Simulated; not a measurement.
## Is this InBi2F3 stable against decomposition?

Computed with DFT PBE, scalar-relativistic, plane waves, PAW. Settings: cutoff 420 eV, Γ-centred meshes spaced at most about 0.3 Å⁻¹, and about 0.25 Å⁻¹ or finer for metals (2π included), Gaussian smearing. No spin polarisation.

Formation energies are uncorrected and refer to the elements' standard structures at the same level (F₂ as a molecule).

All energies are static (0 K, no zero-point motion). Spin–orbit coupling, which can matter for Bi, is left out.

The competitors are the elements and 9 reference phases of this chemical system (from databases or known types, among them BiF3, BiF5, In2Bi, In3Bi, In4Bi, In5Bi3, InBi, InBi3), relaxed at the same level; other known phases may be missing.

The candidate was reached from: close-packed anion layers stacked ABA, repeated with a shift to B.

Space group R-3m:H (No. 166). a = 3.307 Å, b = 3.307 Å, c = 37.468 Å, α = 90.00°, β = 90.00°, γ = 120.00°
| atom | site | symmetry | x | y | z |
| --- | --- | --- | --- | --- | --- |
| In | 3b | -3m | 0.6667 | 0.3333 | 0.8333 |
| Bi | 6c | 3m | 0.6667 | 0.3333 | 0.7227 |
| F | 3a | -3m | 0.0000 | 0.0000 | 0.0000 |
| F | 6c | 3m | 0.0000 | 0.0000 | 0.7740 |

Problem. Where does it stand against these competitors?

Solution. Not stable. Its formation energy is -1.255 eV/atom. The lowest competing mixture at this composition is this:

```json
{"phase": "Bi", "space group": "-", "source": "element", "share of atoms": "0.3333", "ΔE_f (eV/atom)": "-0.0015"}
{"phase": "InF3", "space group": "R-3c (No. 167)", "source": "COD", "share of atoms": "0.6667", "ΔE_f (eV/atom)": "-2.493"}
```

The lowest database cell of Bi (-0.0015) lies slightly below the reference, hence the non-zero entry.

The mixture lies at -1.663 eV/atom, and the candidate lies 0.41 eV/atom above it. The candidate matches no cell in the subsets of the Crystallography Open Database and the Materials Project at hand. The margin is far too high for a likely synthesis.
